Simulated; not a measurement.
Each is relaxed and computed with r²SCAN (plane waves, PAW). Which is the only metal?
A. BaZrO3, cubic perovskite
B. BaAlGeH, P3m1 (Ba on 1b, Al on 1a, Ge on 1c, H on 1a)
C. BaGaGeH, P3m1 (Ba on 1b, Ga on 1a, Ge on 1c, H on 1a)
D. BaGe, Cmcm (Ba on 4c, Ge on 4c)

D, BaGe, Cmcm (Ba on 4c, Ge on 4c). BaGe: metal; BaGaGeH: gap 0.56 eV; BaAlGeH: gap 1.02 eV (indirect); BaZrO3: gap 3.73 eV (indirect). Standing as an ambient phase not checked: BaGe, Cmcm (Ba on 4c, Ge on 4c); BaGaGeH, P3m1 (Ba on 1b, Ga on 1a, Ge on 1c, H on 1a); BaAlGeH, P3m1 (Ba on 1b, Al on 1a, Ge on 1c, H on 1a). All cells were relaxed under the symmetry of their starts (and spin orders); stability against distortions was not tested throughout. Rows with no word on spin ran without spin polarisation. Scalar-relativistic: spin–orbit coupling is off unless named, which matters more the heavier the elements.

Potentials: the later of the program's two PAW sets.
